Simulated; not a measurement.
**AcCrGe (BaPtSb-type structure)**

Computed with an electronic-structure code (plane waves, PAW, 600 eV cutoff): LDA, scalar-relativistic, collinear spin, Γ-centred 8×8×8 mesh, 0.05 eV Gaussian smearing. The datasets are the program's generated set soft_2.

```
Ac Cr Ge
1.0
     4.32285    0.00000    0.00000
    -2.16143    3.74370    0.00000
     0.00000    0.00000    4.42350
Ac Cr Ge
1 1 1
Direct
  0.00000 0.00000 0.00000
  0.66667 0.33333 0.50000
  0.33333 0.66667 0.50000
```

This is a trial structure made by placing the elements on a prototype's sites, so it needn't be the stable form.

Magnetic state: ferromagnetic, site spin moments Cr 2.94; Ge -0.05 μB.

Which orbitals carry the states at the Fermi level, and how many states are there?

Within 0.1 eV of it: Cr 3d 37 %, Ac 6d 30 %, Ge 4p 22 % (shares among the projected shells). The density of states at the Fermi level is about 2.3 states/eV per cell, averaged over 0.3 eV.

Density of states (tetrahedra, averaged over 0.4 eV; states/eV per cell of 3 atoms; energy in eV from the Fermi level; projections on Löwdin-orthogonalised atomic orbitals, summed over sites):

```csv
E,total,Cr 3d up,Cr 3d down,Ge 4p,Ac 6d down,Ac 6d up
-4.45,0.1,0.0,0.0,0.0,0.0,0.0
-4.05,0.8,0.1,0.0,0.3,0.0,0.2
-3.65,1.7,0.2,0.0,0.7,0.1,0.2
-3.25,1.7,0.2,0.1,0.7,0.3,0.1
-2.85,2.2,0.7,0.1,0.7,0.1,0.2
-2.45,2.7,1.1,0.1,0.8,0.1,0.3
-2.05,3.0,0.8,0.3,1.1,0.3,0.2
-1.65,5.3,2.6,0.4,1.1,0.5,0.3
-1.25,3.7,2.2,0.2,0.6,0.2,0.2
-0.85,2.3,1.2,0.2,0.3,0.2,0.2
-0.45,2.3,0.8,0.3,0.3,0.4,0.2
-0.05,2.6,0.7,0.3,0.5,0.3,0.4
0.35,2.7,0.4,0.7,0.4,0.3,0.5
0.75,4.9,0.2,2.7,0.2,0.6,0.5
1.15,2.1,0.2,0.7,0.1,0.2,0.6
1.55,4.5,0.0,2.5,0.3,0.9,0.2
1.95,2.0,0.0,0.9,0.1,0.6,0.0
2.35,1.0,0.1,0.2,0.1,0.1,0.3
2.75,1.2,0.1,0.0,0.1,0.0,0.4
```

Scalar-relativistic only: spin–orbit splittings of the heavy atoms' levels are missing. The run wasn't fully tested for a lower electronic state. Site moments are of spin, integrated over atomic spheres. Only parallel moments were tried, so the real magnetic order may be another.

Run time: the run behind this (3 atoms in its input, 2 SCF iterations) took 76 s on 4 threads (processor not recorded). The program was a development build.
